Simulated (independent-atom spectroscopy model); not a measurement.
**Microprobe k-ratios of NiO**

Material: NiO, density 6.67 g/cm³ (nominal value). k-ratios are calculated against notional pure-element standards by Monte Carlo with 8000 tracks; absorption is included, secondary fluorescence is not, and H to Be give no line. Absorption of lines under 1 keV comes from tables that are poor there, so their k-ratios are uncertain by tens of per cent; lines near an edge of the matrix are ill-defined too.

Beam 15 keV at normal incidence, take-off angle 40°.

```
 line  mass share (%)  k-ratio  k / mass fraction  escaping fraction  mean depth (nm)
Ni Kα            78.6    0.744               0.95               0.99              170
 O Kα            21.4    0.144               0.67               0.39              270
```

Run: 0.57 s of CPU time on 1 thread of Intel(R) Xeon(R) Processor @ 2.60GHz (shared host), peak memory 0.87 GiB. The time includes the standards where they had not yet been cached.
